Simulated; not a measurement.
ZnO (rock salt, Fm-3m), a = b = c = 4.2128 Å, α = β = γ = 90.00°; the cell used has 2 atoms.

Relaxed with LDA.

Task: Give the optical modes at the zone centre with their infrared and Raman activity from DFPT, plane-wave PAW LDA.

Result: Transverse frequencies, without the LO–TO term; a row sums one degenerate level.

```tsv
ω (cm⁻¹)	degeneracy	IR ((D/Å)²/amu)	Raman (Å⁴/amu)	activity	symmetry
245	3	31.00	0	IR	T1u
```

Task: How high does the top mode go among those that the LO–TO term moves?

Result: 533 cm⁻¹ for q along x.

This is a known high-pressure phase of the composition, computed here at zero pressure and temperature. The cell was relaxed with LDA under the symmetry of its start; phonons on a q-mesh show no instability.

Potentials: the later of the program's two PAW sets.
